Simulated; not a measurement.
The relaxed structure here is a generated cell of Pt: the first start was made by placing the elements on the sites of a structure type, and the end was not matched to a known phase here, so it may be hypothetical. Known forms of Pt include space group No. 225.

A relaxed structure of Pt. Calculation: PBE (plane waves to 420 eV, PAW, scalar-relativistic).

```
CELL_PARAMETERS angstrom
     -1.69954     1.69954     1.36895
      1.69954    -1.69954     1.36895
      1.69954     1.69954    -1.36895
ATOMIC_POSITIONS crystal
  Pt 0.00000 0.00000 0.00000
```

**Question.** Find the space group and the Wyckoff positions (tolerance 0.01 Å).

**Answer.** Space group I4/mmm (No. 139); a = b = 3.3991 Å, c = 2.7379 Å, α = β = γ = 90.00°

```csv
atom,site,symmetry,x,y,z
Pt,2a,4/mmm,0.0000,0.0000,0.0000
```

This is the AFLOW prototype A_tI2_139_a (A_a).

**Question.** Give the shortest distances between elements (the closest pairs, up to four, under 3.6 Å).

**Answer.** Pt–Pt 2.74 Å.

```yaml
volume_per_atom: 15.82 Å³
density: 20.48 g/cm³
band_gap: no gap (metallic)
Density of states at the Fermi level: about 1.1 states/eV/atom (0.05 eV Fermi–Dirac broadening, 22×22×22 k-mesh)
```

No spin polarisation in the result.

The run could not lose the symmetry of its start; a randomly shaken copy of 2 atoms returns to this structure.
